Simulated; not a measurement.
# The transverse coefficient of a clamped film

Screening note. A film clamped on a beam works by its effective transverse coefficient e₃₁,f, which adds the part that comes from the free strain along the normal.

The reference row is AlN. c-oriented films; the sign of axis 3 is chosen so that e₃₃ is positive. Field 50 V/μm.

Data:

Where the numbers come from: e₃₁, e₃₃, C₁₃, C₃₃: PBE, relaxed-ion tensors by finite strain, axis 3 along c; ε₃₃: PBE, linear response at fixed cell.

Working rules: e₃₁,f = e₃₁ − e₃₃ C₁₃/C₃₃; d₃₃,f = e₃₃/C₃₃; stress = |e₃₁,f| × field; figure = e₃₁,f²/(ε₀ε₃₃) = e₃₁,f²/(0.008854 ε₃₃) in GPa.

| crystal | e₃₁ (C/m²) | e₃₃ (C/m²) | C₁₃ (GPa) | C₃₃ (GPa) | ε₃₃ (static) | e₃₁,f (C/m²) | d₃₃,f (pm/V) | film stress (MPa) | harvesting figure (GPa) |
|---|---|---|---|---|---|---|---|---|---|
| AlN (wurtzite), reference | −0.57 | 1.44 | 97 | 352 | 9.84 | −0.967 | 4.1 | 48 | 11 |
| CdS (wurtzite) | −0.18 | 0.31 | 37 | 86 | 10.6 | −0.313 | 3.6 | 16 | 1.0 |
| 2H-SiC | −0.15 | 0.35 | 50 | 531 | 11.4 | −0.183 | 0.66 | 9.2 | 0.33 |
| 4H-AlN | −0.41 | 0.94 | 84 | 396 | 9.20 | −0.609 | 2.4 | 30 | 4.6 |
| 6H-BN | −0.47 | 1.04 | 70 | 976 | 7.09 | −0.545 | 1.1 | 27 | 4.7 |

Model phases, started by placing the elements on a structure type or from a typed cell, with no claim that they are known: 4H-AlN; 6H-BN. Runs started from generated or typed cells of the structure named: AlN; CdS; 2H-SiC. Over 15 meV/atom above the lowest phase of their formula at hand: 6H-BN (65 meV/atom above layered rhombohedral BN, by r²SCAN without a dispersion term; the binding between layers is thus poorly described and this gap is uncertain). Spin–orbit coupling is left out unless named.

Worked example:

For 2H-SiC, step by step:

- e₃₁,f = −0.15 − 0.35 × 50/531 = −0.183 C/m²
- d₃₃,f = 1000 × 0.35/531 = 0.66 pm/V
- film stress: |−0.183| × 50 = 9.2 MPa
- harvesting figure: (−0.183)²/(0.008854 × 11.4) = 0.33 GPa

For AlN, step by step:

1. e₃₁,f = −0.57 − 1.44 × 97/352 = −0.967 C/m²
2. d₃₃,f = 1000 × 1.44/352 = 4.1 pm/V
3. film stress: |−0.967| × 50 = 48 MPa
4. harvesting figure: (−0.967)²/(0.008854 × 9.84) = 11 GPa

Result:

In order of harvesting figure, highest first: AlN (11 ± 2.9), 6H-BN (4.7 ± 1.3) ≈ 4H-AlN (4.6 ± 1.2), CdS (1.0 ± 0.28), 2H-SiC (0.33 ± 0.089). The ± follows from allowances picked for this note (e₃₁ 12 %, e₃₃ 12 %, C₁₃ 10 %, C₃₃ 10 %, ε₃₃ 12 %, 12 % for the model), carried to first order and added in quadrature; ≈ joins neighbours closer than their two ± added in quadrature. 0 of the 4 others clearly beat the reference on this figure.

The trade-off between high harvesting figure and high film stress leaves these rows undominated: AlN (11, 48). The reference is on the front.

Caveats:

Single-domain 0 K values; domain walls add much in ferroelectric films. Where several phases of a formula are at hand, those over 0.1 eV/atom above the lowest were not drawn (by r²SCAN where it compared them, else by the largest value; a layered or molecular lowest phase counts only with a dispersion term); other phases could lie lower still. The rows are a sample and no shortlist: familiar crystals first, some related and some not, whatever their agreement with measurement; tables with many equal figures were not kept. Limits of the draw: polar uniaxial crystals, |e₃₃| over 0.1 C/m², ε₃₃ under 300; no unfamiliar magnets, and cubic perovskites only if shown or known to be stable. As a rule kept out of such tables: 4f compounds, open-shell compounds run without a Hubbard term, cells found unstable in the tests at hand, cells close to a higher symmetry, and runs set to a pressure or over 12 % in volume from the crystal's fullest run.
